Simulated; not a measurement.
**NiAs-type AcTe**

Method: PBEsol, scalar-relativistic; no spin polarisation; PAW, 600 eV, Γ-centred 8×8×4 mesh, 0.05 eV Gaussian smearing. The datasets are the program's generated set soft_2.

```
Ac Te
1.0
     4.41494    0.00000    0.00000
    -2.20747    3.82345    0.00000
     0.00000    0.00000    8.63563
Ac Te
2 2
Cartesian
  0.0000 0.0000 0.0000
  0.0000 0.0000 4.3178
  0.0000 2.5490 2.1589
  2.2075 1.2745 6.4767
```

The structure was built from a prototype; whether the compound forms in it isn't claimed.

Question: Which orbitals carry the states at the Fermi level, and how many states are there?

Answer: Within 0.1 eV of it: Ac 6d 82 % (shares among the projected shells). The density of states at the Fermi level is about 3.5 states/eV per cell, averaged over 0.3 eV.

Density of states (tetrahedra, averaged over 0.5 eV; states/eV per cell of 4 atoms; energy in eV from the Fermi level; projections on Löwdin-orthogonalised atomic orbitals, summed over sites):

| E | total | Ac 6d | Te 5p | Ac 5f | Ac 7s | Ac 6p |
| --- | --- | --- | --- | --- | --- | --- |
| -5.10 | 0.6 | 0.1 | 0.3 | 0.0 | 0.1 | 0.0 |
| -4.60 | 3.2 | 0.7 | 1.8 | 0.1 | 0.5 | 0.0 |
| -4.10 | 4.2 | 1.0 | 2.5 | 0.1 | 0.4 | 0.1 |
| -3.60 | 4.5 | 1.0 | 2.9 | 0.2 | 0.1 | 0.1 |
| -3.10 | 6.7 | 1.4 | 4.7 | 0.3 | 0.1 | 0.2 |
| -2.60 | 4.5 | 0.6 | 3.4 | 0.3 | 0.0 | 0.1 |
| -2.10 | 0.4 | 0.0 | 0.3 | 0.0 | 0.0 | 0.0 |
| -1.60 | 0.0 | 0.0 | 0.0 | 0.0 | 0.0 | 0.0 |
| -1.10 | 0.3 | 0.3 | 0.0 | 0.0 | 0.0 | 0.0 |
| -0.60 | 1.8 | 1.5 | 0.1 | 0.1 | 0.1 | 0.0 |
| -0.10 | 3.0 | 2.4 | 0.2 | 0.2 | 0.1 | 0.0 |
| 0.40 | 2.7 | 2.1 | 0.1 | 0.3 | 0.1 | 0.0 |
| 0.90 | 3.3 | 2.4 | 0.2 | 0.4 | 0.1 | 0.0 |
| 1.40 | 3.9 | 2.4 | 0.2 | 0.7 | 0.3 | 0.0 |
| 1.90 | 4.1 | 2.1 | 0.2 | 0.9 | 0.4 | 0.0 |
| 2.40 | 6.2 | 2.9 | 0.2 | 1.9 | 0.5 | 0.0 |

A formal count (Ac³⁺, Te²⁻) leaves 1 electron a formula unit beyond the anions' closed shells. It goes into the bands above the anion p states, which fits the metal found.

Spin–orbit coupling, which matters for such heavy elements, is left out.

A run of the PBEsol single point behind this (4 atoms in its input) needed 26 s of wall time on 4 threads (processor not recorded). The program was a development build.
